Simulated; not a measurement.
# Is this IrSe4 stable against decomposition?

Method: DFT PBE, scalar-relativistic, plane waves, PAW. All cells share a 420 eV cutoff and Γ-centred k meshes spaced at most about 0.3 Å⁻¹ (about 0.25 or finer for metals, 2π included). No spin polarisation.

Energies over the elements count from the elements' standard structures at the same level, with no fitted energy shifts.

All energies are static (0 K, no zero-point motion). No dispersion correction is applied, so the spacing and binding between layers, chains or molecules are poorly described (IrSe4 Cmmm). Spin–orbit coupling, which can matter for Ir, is left out. In IrSe4 Cmmm, Ir3Se8 R-3 an odd number of electrons in the primitive cell allows no gap without spin; a larger cell or a magnetic state could open one. The reference form of Se is held partly by dispersion forces, which this level lacks.

The competitors are the elements and 2 reference phases of this chemical system (from databases or known types: Ir3Se8, IrSe2), relaxed at the same level; other known phases may be missing.

The candidate was reached from: ordered vacancies on the cation sites of rutile.

```xyz
5
Lattice="3.6705 -4.0108 0.0000 3.6705 4.0108 0.0000 0.0000 0.0000 3.6167" Properties=species:S:1:pos:R:3 pbc="T T T"
Ir    0.0000    0.0000    0.0000
Se    3.6705   -1.6006    0.0000
Se    3.6705    1.6006    0.0000
Se    5.5698    0.0000    1.8084
Se    1.7713    0.0000    1.8084
```

The lowest competing mixture at this composition:

| phase | space group | source | share of atoms | ΔE_f (eV/atom) |
| --- | --- | --- | --- | --- |
| Se | - | element | 0.2667 | 0.000 |
| Ir3Se8 | R-3 (No. 148) | Materials Project | 0.7333 | -0.284 |

Question: What are the hull's energy here, the candidate's formation energy and its margin?

Answer: The hull lies at -0.208 eV/atom, the weighted sum of the last column. The candidate has 0.137 eV/atom, which is 0.34 eV/atom above it (0.35 eV/atom from unrounded values). The candidate matches no cell in the subsets of the Crystallography Open Database and the Materials Project at hand. The margin is far too high for a likely synthesis.
